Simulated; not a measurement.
# Computed properties of BiTeBr

BiTeBr:
```cif
data_BiBrTe
_chemical_formula_sum 'Bi1 Te1 Br1'
_space_group_name_H-M_alt 'P 1'
_space_group_IT_number 1
_cell_length_a 4.29570
_cell_length_b 4.29570
_cell_length_c 6.67990
_cell_angle_alpha 90.000
_cell_angle_beta 90.000
_cell_angle_gamma 120.000
loop_
_space_group_symop_operation_xyz
  'x, y, z'
loop_
_atom_site_label
_atom_site_type_symbol
_atom_site_fract_x
_atom_site_fract_y
_atom_site_fract_z
_atom_site_occupancy
Bi1 Bi 0.00000 0.00000 0.00687 1
Te1 Te 0.33333 0.66667 0.26599 1
Br1 Br 0.66667 0.33333 0.72714 1
```

Space group P3m1 (No. 156); conventional cell a = b = 4.296 Å, c = 6.680 Å, α = β = 90.00°, γ = 120.00°.

Method: plane-wave PAW r²SCAN+D4. Structure relaxed to zero pressure with the same functional. Other levels are named where they apply.

**Cell and energy**

| Property | Value |
|---|---|
| Volume per atom | 35.58 Å³ |
| Density | 6.48 g/cm³ |
| Formation energy from the elements (no fitted shifts) | -0.55 eV/atom |

**Electronic structure**

| Item | Value |
|---|---|
| Band gap | 1.48 eV (smallest direct gap 1.50 eV) |
| Valence-band maximum | on the H–A line, 91 % of the way from H |
| Conduction-band minimum | at A |
| Electron effective mass | 0.16, 0.16, 0.73 mₑ (principal values) |
| Hole effective mass | 0.53, 0.63, 6.8 mₑ (principal values) |
| HSE06 gap on the r²SCAN+D4 cell | 1.73 eV |
| Gap with spin–orbit coupling | 0.53 eV |

**Mechanics**

| Item | Value |
|---|---|
| Bulk modulus (Birch–Murnaghan fit) | 17.4 GPa |
| Pressure derivative B′ | 10.9 |

**Charges**

| Item | Result |
|---|---|
| Bader charges | Bi +1.00, Te -0.41, Br -0.59 e |

The first step of the workflow began from a Materials Project structure, measured or hypothetical; the Crystallography Open Database copy checked does not list it. With Te and Br taken as one species the cell has the higher symmetry P-3m1, so it may be an ordered model of a mixed-site phase. Whether it is the stable phase at ambient conditions was not checked. Symmetry was held in the r²SCAN+D4 relaxation; whether a distortion lowers the energy is not shown. The references are the lowest solids computed at this level, not always the standard phases. Scalar-relativistic: spin–orbit coupling is off unless named, which matters more the heavier the elements.

Potentials: the later of the program's two PAW sets.
